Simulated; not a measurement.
GeSe in space group Pnma (No. 62; Ge on 4c, Se on 4c) at seven volumes, the unnamed program at the LDA level (PAW), shape and atoms relaxed at each. One row is withheld.

| V (Å³/atom) | P (GPa) |
|---|---|
| 19.466 | 5.22 |
| 20.108 | 3.08 |
| 20.750 | 1.37 |
| 21.392 | 0.00 |
| 22.033 | -1.09 |
| 22.675 | ? |
| 23.317 | -2.48 |

Q: Fit the shown pressures and predict the withheld one.

A: P = (3/2)B₀(x^(7/2) − x^(5/2))[1 + (3/4)(B′ − 4)(x − 1)] with x = (V₀/V)^(2/3). Least squares on the six rows gives V₀ = 21.392 Å³/atom, B₀ = 39.7 GPa, B′ = 7.20. At V = 22.675, x = 0.9619 and P = -1.87 GPa. The run itself gave -1.88 GPa.

The LDA relaxation kept the symmetry of its start; of distortions, only those at the zone centre were tested. A crystal of weakly bound layers computed without a dispersion correction: the cell and the soft elastic constants depend strongly on that.

Potentials: the earlier of the program's two PAW sets. The files were generated under PBE; for other functionals the program regenerates the frozen cores, and for LDA and PBEsol the local potential too.
